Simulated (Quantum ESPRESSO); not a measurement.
```yaml
crystal:
  lattice:
    - [3.80620, 0.00000, 0.00000]
    - [0.00000, 3.80620, 0.00000]
    - [0.00000, 0.00000, 3.80620]
  atoms:
    - { symbol: W, position: [0.00000, 0.00000, 0.00000] }
    - { symbol: O, position: [0.00000, 0.00000, 0.50000] }
    - { symbol: O, position: [0.50000, 0.00000, 0.00000] }
    - { symbol: O, position: [0.00000, 0.50000, 0.00000] }
```
The cell comes from the Materials Project (a computed structure). It is WO3 in Pm-3m; whether this form has been observed was not checked. Stability against distortions was not tested. The run has no spin polarisation.

With PBE (a modified build of Quantum ESPRESSO; gradients by PAW reconstruction on its ground state; JTH PAW datasets, 22.5 Ha):

| quantity | PBE |
|---|---|
| Vzz O (a.u.) | 0.299 |

Cores are frozen. Against all-electron runs on small test molecules, this scheme's |Vzz| missed by −2 to +6 % on O. The structure is static (0 K, no zero-point motion).

Question: What does the LDA, on its own JTH datasets and the same geometry, give?

Answer: 
```csv
quantity,LDA,LDA − PBE
Vzz O (a.u.),0.253,-0.046
```
